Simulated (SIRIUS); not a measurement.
A self-consistent single point of ZnO (P3m1, 4 atoms in the cell; from Materials Project mp-2133, changed as shown).

```xyz
4
Lattice="3.2374 0.0000 0.0000 -1.6187 2.8036 0.0000 0.0000 0.0000 5.2221" Properties=species:S:1:pos:R:3 pbc="T T T"
Zn     1.6187     0.9345     2.6141
Zn     0.0000     1.8691     0.0031
O      1.6187     0.9345     4.6740
O      0.0000     1.8691     1.9829
```

Method: LDA (PW92), GBRV LDA ultrasoft pseudopotentials (plane waves; SIRIUS).

SIRIUS settings:

* **parameters.ngridk**: 6 6 4
* **parameters.xc_functionals**: [XC_LDA_X, XC_LDA_C_PW]
* **parameters.gk_cutoff**: 6.325 1/bohr
* **parameters.pw_cutoff**: 14.143 1/bohr
* **parameters.smearing**: gaussian
* **parameters.smearing_width**: 0.000367493 Ha
* **potentials**: GBRV LDA ultrasoft pseudopotentials
* **parameters.electronic_structure_method**: pseudopotential
* **parameters.num_bands**: 31
* **parameters.num_mag_dims**: 0
* **parameters.num_dft_iter**: 100
* **parameters.energy_tol**: 1e-07 Ha
* **parameters.density_tol**: 1e-06
* **mixer.type**: broyden2
* **mixer.beta**: 0.7
* **mixer.use_hartree**: false

Results:

* **Number of valence electrons**: 52
* **Number of bands**: 31
* **Number of k-points after the program's reduction**: 24
* **Number of plane waves (most at a k-point)**: 1387
* **Number of SCF iterations**: 19
* **FFT grid**: 30 × 30 × 48
* **Free energy E − TS**: -13431.8006 eV
* **Gap on the k-point mesh**: 0.73 eV
* **Pressure**: -5.46 GPa
* **Largest force (vector length)**: 0.754 eV/Å

Forces (eV/Å):
| atom | Fx | Fy | Fz |
|---|---|---|---|
| Zn1 | 0.000 | 0.000 | 0.235 |
| Zn2 | 0.000 | 0.000 | 0.128 |
| O3 | 0.000 | 0.000 | -0.754 |
| O4 | 0.000 | 0.000 | 0.390 |

Stress (GPa, positive for compression):
```
-4.65   0.00   0.00
 0.00  -4.65   0.00
 0.00   0.00  -7.08
```

The gap is read on the k-point mesh of the run and can differ from the gap over the whole zone at this level.

For comparison: a first run was changed to give this one (atom 3 moved by +0.08 angstrom along z), and from it to this one the free energy goes up by 8.0 meV/atom, the pressure goes from -5.72 to -5.46 GPa, the largest force goes from 0.002 to 0.754 eV/Å and the gap on the mesh goes from 0.746 to 0.730 eV.

The structure comes from a collection of computed structures, made at another level of theory; the collection holds predicted forms beside known ones.

Cost on one core: roughly 24 core-seconds.
